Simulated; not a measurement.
# Property card for NbN

NbN:
```
CELL_PARAMETERS angstrom
      2.93500     0.00000     0.00000
     -1.46750     2.54178     0.00000
      0.00000     0.00000     2.85656
ATOMIC_POSITIONS crystal
  Nb 0.66667 0.33333 0.50000
  N  0.33333 0.66667 0.00000
```

Space group P-6m2 (No. 187); conventional cell a = b = 2.9350 Å, c = 2.8566 Å, α = β = 90.00°, γ = 120.00°.

Method: PBEsol in a plane-wave PAW code. Geometry: relaxed at this level of theory. Other levels are named where they apply.

Cell and energy:

```
Quantity                                                       Result
-----------------------------------------------------  --------------
Volume per atom                                              10.66 Å³
Density                                                    8.33 g/cm³
Formation energy from the elements (no fitted shifts)  -1323 meV/atom
```

Electronic structure:

```
Quantity                                                                    Result
------------------------------------  --------------------------------------------
Electronic character                                             metallic (no gap)
Density of states at the Fermi level  0.11 states/eV per atom (mean over ±0.08 eV)
Gap with spin–orbit coupling                                       none (metallic)
```

Mechanics:

```
Quantity                                                                                     Result
--------------------------------------------  -----------------------------------------------------
Bulk modulus (Birch–Murnaghan fit)                                                          336 GPa
Pressure derivative B′                                                                          4.3
Elastic constants (relaxed ions, GPa)         C11 = 604, C12 = 218, C13 = 148, C33 = 808, C44 = 232
Mechanical stability                                         stable (all eigenvalues of C positive)
Hill bulk and shear moduli                                                          337 and 228 GPa
Young's modulus                                                                             558 GPa
Poisson's ratio                                                                                0.22
Debye temperature from the elastic constants                                                  783 K
```

Charges:

```
Property                     Value
-------------  -------------------
Bader charges  Nb +1.51, N -1.51 e
```

The first step of the workflow began from a Materials Project structure, measured or hypothetical; the Crystallography Open Database files this formula in space group No. 187, but the cells were not matched. It is not the phase usual at ambient conditions (space group No. 225). Symmetry was held in the PBEsol relaxation; its stability against distortions is not shown here. The run is not spin-polarised. As this level gives no gap, shear constants depend on the k-mesh and smearing (Fermi–Dirac, 0.1 eV here). The references are the lowest solids computed at this level, not always the standard phases (solids in place of the gases). Spin–orbit coupling is left out wherever it is not named.

Potentials: the later of the program's two PAW sets.
